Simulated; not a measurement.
## Intermetallics at Al joints and contacts

At a bond pad, solder joint or contact a metal film reacts with Al. The energy released drives the reaction, and the change of volume leaves voids or stress.

The reference row is TiAl3 (I4/mmm). A metal film 50 nm thick converts fully to the phase named, taking solid Al as needed.

Data:

Levels of theory: volume per atom: r²SCAN, relaxed cell; metal volume, Al volume: r²SCAN, the element in its room-temperature structure; ΔH_f: r²SCAN, 0 K, against the elements in the same set-up, no fitted corrections.

The figures follow from the printed values by these rules: product = film × (1 + y) × V/V(metal); Al consumed = film × y × V(Al)/V(metal); volume change = (1 + y)V/(V(metal) + yV(Al)) − 1; energy per metal atom = ΔH_f × (1 + y).

| crystal | Al atoms per metal atom | V (Å³/atom) | V of the metal (Å³/atom) | V of Al (Å³/atom) | ΔH_f (eV/atom) | product thickness (nm) | Al consumed (nm) | volume change (%) | energy per metal atom (eV) |
|---|---|---|---|---|---|---|---|---|---|
| TiAl (P4/mmm) | 1.000 | 16.05 | 17.31 | 15.90 | −0.445 | 92.7 | 45.9 | −3.3 | −0.89 |
| CoAl (CsCl type) | 1.000 | 11.26 | 10.61 | 15.90 | −0.537 | 106 | 74.9 | −15.1 | −1.07 |
| Ti3Al (P6₃/mmc) | 0.333 | 16.56 | 17.31 | 15.90 | −0.297 | 63.8 | 15.3 | −2.3 | −0.40 |
| Ni3Al (Cu3Au type) | 0.333 | 10.96 | 10.52 | 15.90 | −0.425 | 69.4 | 25.2 | −7.6 | −0.57 |
| TiAl3 (Cu3Au type) | 3.000 | 15.47 | 17.31 | 15.90 | −0.411 | 179 | 138 | −4.8 | −1.64 |
| PtAl2 (Fm-3m) | 2.000 | 17.15 | 15.29 | 15.90 | −0.969 | 168 | 104 | 9.3 | −2.91 |
| RuAl (CsCl type) | 1.000 | 13.27 | 13.50 | 15.90 | −0.713 | 98.3 | 58.9 | −9.7 | −1.43 |
| NiAl (CsCl type) | 1.000 | 11.74 | 10.52 | 15.90 | −0.677 | 112 | 75.6 | −11.1 | −1.35 |
| TiAl3 (I4/mmm), reference | 3.000 | 15.65 | 17.31 | 15.90 | −0.433 | 181 | 138 | −3.7 | −1.73 |
| CuAl2 (Fm-3m, cF12) | 2.000 | 15.71 | 11.44 | 15.90 | −0.212 | 206 | 139 | 9.0 | −0.64 |
| AuAl2 (Fm-3m) | 2.000 | 18.09 | 17.53 | 15.90 | −0.485 | 155 | 90.7 | 10.0 | −1.46 |

Runs started from generated or typed cells of the structure named: TiAl; CoAl; Ti3Al; RuAl; NiAl; TiAl3 (I4/mmm). No claim is made that these are known or stable phases: TiAl3 (Cu3Au type); CuAl2 (Fm-3m, cF12). The CuAl2 that forms at real Cu–Al contacts is tetragonal (I4/mcm), so the expansion of the cubic cell here doesn't describe it. Over 15 meV/atom above the lowest phase of their formula at hand: TiAl3 (Cu3Au type) (23 meV/atom, r²SCAN). Magnetic states: CoAl ferromagnetic, as set for this run; Ni3Al ferromagnetic, as set for this run. Magnetic at some levels of our runs and not at others: CoAl. Functionals of the SCAN family are commonly reported to give itinerant 3d magnets too large moments and volumes. Run without spin polarisation: NiAl. Spin–orbit coupling is left out unless named. ΔH_f counts from the lowest computed solid of each element: Al (Fm-3m), Au (Fm-3m), Co (P6_3/mmc, double hcp, ferromagnetic), Cu (Fm-3m), Ni (Fm-3m, ferromagnetic), Pt (Fm-3m), Ru (P6_3/mmc), Ti (P6/mmm, the ω phase, which r²SCAN puts below the usual hcp).

Worked example:

For NiAl, step by step:

1. product thickness: 50 × (1 + 1.000) × 11.74/10.52 = 112 nm
2. Al consumed: 50 × 1.000 × 15.90/10.52 = 75.6 nm
3. volume change: 100 × ((1 + 1.000) × 11.74/(10.52 + 1.000 × 15.90) − 1) = −11.1 %
4. energy per metal atom: −0.677 × (1 + 1.000) = −1.35 eV

Result:

Ranking by volume change, least shrinkage first: AuAl2 (10.0 ± 1.2) ≈ PtAl2 (9.3 ± 1.2) ≈ CuAl2 (Fm-3m, cF12) (9.0 ± 1.2), Ti3Al (−2.3 ± 1.3) ≈ TiAl (−3.3 ± 1.1) ≈ TiAl3 (I4/mmm) (−3.7 ± 1.0) ≈ TiAl3 (Cu3Au type) (−4.8 ± 1.0), Ni3Al (−7.6 ± 1.1), RuAl (−9.7 ± 1.0) ≈ NiAl (−11.1 ± 1.0), CoAl (−15.1 ± 0.96). The ± follows from allowances picked for this note (volume per atom 1 %, metal volume 1 %, 0.3 % on the figure itself), carried to first order and added in quadrature; ≈ joins neighbours closer than their two ± added in quadrature. At the edge of that rule, so that a last digit could turn the call: NiAl and RuAl.

The usual expectation is that volume change rises with ΔH_f (strong heteroatomic bonds are short, so the most exothermic compounds tend to shrink most). These rows show no such trend (rank correlation 0.23 over 11 rows); without PtAl2 it is 0.59.

Caveats:

With Al in excess the reaction goes on to the richest stable phase, which need not be among the rows; which phase grows first, and how fast, is kinetic. Phases over 50 meV/atom above the lowest one at hand were not drawn (by r²SCAN where it compared them, else by the largest value; a layered or molecular lowest phase counts only with a dispersion term); other phases could lie lower still. The rows are a sample and no shortlist: familiar crystals first, some related and some not, whatever their agreement with measurement; tables with many equal figures were not kept. Limits of the draw: ΔH_f under −0.02 eV/atom; for ΔH_f, runs without a dispersion term, and no Mn. As a rule kept out of such tables: 4f compounds, open-shell compounds run without a Hubbard term, cells found unstable in the tests at hand, cells close to a higher symmetry, and runs set to a pressure or over 12 % in volume from the crystal's fullest run.
